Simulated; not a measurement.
**Mechanical response of YIn (Pm-3m)**

```
CELL_PARAMETERS angstrom
3.66423 0.00000 0.00000
0.00000 3.66423 0.00000
0.00000 0.00000 3.66423
ATOMIC_POSITIONS crystal
Y 0.50000 0.50000 0.50000
In 0.00000 0.00000 0.00000
```

Level of theory, where no other is named: LDA, all-electron LAPW, scalar-relativistic. k mesh 12×12×12, strains of ±0.003, Fermi-Dirac smearing of 0.080 eV, basis error target 0.5 meV/atom. The cell was relaxed by PAW under this functional, which moved its volume by -11 % from the database entry's.

The cell is cubic and carries a residual pressure of -0.02 GPa at this level. Each strain component that symmetry leaves independent is applied at ±0.003, the ions relax wherever a strain frees them, and the stress (tension positive, GPa) is read. Shears are engineering strains, γ = 2ε.

```json
{"strain": "xx", "size": "-0.003", "σxx": "-0.2151", "σyy": "-0.1800", "σzz": "-0.1800", "σyz": "0.0000", "σxz": "0.0000", "σxy": "0.0000"}
{"strain": "xx", "size": "+0.003", "σxx": "0.2445", "σyy": "0.2111", "σzz": "0.2111", "σyz": "0.0000", "σxz": "0.0000", "σxy": "0.0000"}
{"strain": "yz", "size": "-0.003", "σxx": "0.0163", "σyy": "0.0160", "σzz": "0.0160", "σyz": "-0.1625", "σxz": "0.0000", "σxy": "0.0000"}
{"strain": "yz", "size": "+0.003", "σxx": "0.0163", "σyy": "0.0160", "σzz": "0.0160", "σyz": "0.1625", "σxz": "0.0000", "σxy": "0.0000"}
```

A central difference gives one constant, for example C11 ≈ (0.2445 − (-0.2151))/(0.006) = 76.6 GPa; the program then imposes the crystal's symmetry on the whole matrix.

Task: What are the independent elastic constants?

Result: C11 = 76.6, C12 = 65.2, C44 = 54.2 GPa.

Task: Do they meet the Born conditions?

Result: C11 − C12 = 11.4, C11 + 2C12 = 207.0 and C44 = 54.2 GPa must all be positive, so the crystal is elastically stable; that says nothing yet of its phonons.

Task: What moduli does a random aggregate of grains have?

Result: B = (C11 + 2C12)/3 = 69.0 GPa. G_V = (C11 − C12 + 3C44)/5 = 34.8 and G_R = 5(C11 − C12)C44/(4C44 + 3(C11 − C12)) = 12.3, so G_H = 23.6 GPa. Then E = 9BG/(3B + G) = 63.4 GPa, ν = (3B − 2G)/(6B + 2G) = 0.347 and B/G = 2.93, on the ductile side of Pugh's 1.75 (a rule of thumb).

Task: With the density of 6.876 g/cm³, how fast does sound travel, and what Debye temperature follows?

Result: 

```tsv
direction	slow (m/s)	middle (m/s)	fast (m/s)
[100]	2807	2807	3338
[110]	911	2807	4265
[111]	1783	1783	4532
```

The mean of v⁻³ over directions and branches gives v_m = 1906 m/s and θ_D = (ħ/k_B) v_m (6π²n)^(1/3) = 195 K, n being atoms per volume. Young's modulus spans 17 to 129 GPa over directions, and the universal anisotropy index is 9.11.

Task: How far do the constants move if PAW replaces LAPW in the same cell?

Result: 

| constant | LAPW (GPa) | PAW (GPa) | difference |
| --- | --- | --- | --- |
| C11 | 76.6 | 76.5 | -0.1 |
| C12 | 65.2 | 65.2 | 0.0 |
| C44 | 54.2 | 54.2 | 0.0 |

Known limits: responses of metals move with mesh and smearing; the softest shear constant rests on one k mesh, and a soft shear can herald a distortion on cooling; the frozen-core PAW files of the compared runs were fitted under PBE, their cores solved anew for this functional.

Timing: of two timed runs behind this (LDA elastic-constant; inputs of 2 atoms), the shorter needed 44 s of wall time and the longer 4.6 min, on one thread of Arm Neoverse V2. Launch command: `dft run input.yaml --threads 1 --pin off --max-ram 2560MiB --backend cpu --events-out ev --progress --plain --runs-dir out`. The hosts were shared, and the program was a development build.
